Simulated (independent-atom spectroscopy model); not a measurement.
Calculated: specular X-ray reflectivity by Parratt recursion with Névot-Croce roughness and Henke factors; no beam divergence or background; θ is the grazing angle of incidence, not 2θ. Photon energy 8047.8 eV (λ = 1.5406 Å).

Task: A film of Au lies on Si (density 2.33 g/cm³, roughness 0.51 nm). What thickness, density and surface roughness give this curve?

(θ (°), log₁₀ R): (0.100, -0.02), (0.150, -0.03), (0.200, -0.04), (0.250, -0.07), (0.300, -0.10), (0.350, -0.15), (0.400, -0.20), (0.450, -0.27), (0.500, -0.37), (0.550, -0.50), (0.600, -0.66), (0.650, -0.88), (0.700, -1.15), (0.750, -1.49), (0.800, -1.93), (0.850, -2.53), (0.900, -3.06), (0.950, -2.73), (1.000, -2.44), (1.050, -2.30), (1.100, -2.25), (1.150, -2.27), (1.200, -2.33), (1.250, -2.44), (1.300, -2.59), (1.350, -2.79), (1.400, -3.05), (1.450, -3.39), (1.500, -3.81), (1.550, -4.15), (1.600, -4.01), (1.650, -3.76), (1.700, -3.59), (1.750, -3.49), (1.800, -3.46), (1.850, -3.48), (1.900, -3.53), (1.950, -3.63), (2.000, -3.76), (2.050, -3.94), (2.100, -4.16), (2.150, -4.43), (2.200, -4.72), (2.250, -4.92), (2.300, -4.90), (2.350, -4.77), (2.400, -4.65), (2.450, -4.57), (2.500, -4.55), (2.550, -4.56)

Result: The curve was made with thickness 6.03 nm, density 16.52 g/cm³ and roughness 0.39 nm. In a fit the fringe spacing fixes the thickness, the fringe contrast, and the critical angle where the film's is the higher one, the density, and the decay at high angle the roughness. Three successive clear minima on this grid, from 0.9° to 2.25°, give λ/(2Δsin θ) ≈ 6.5 nm without a refraction correction.
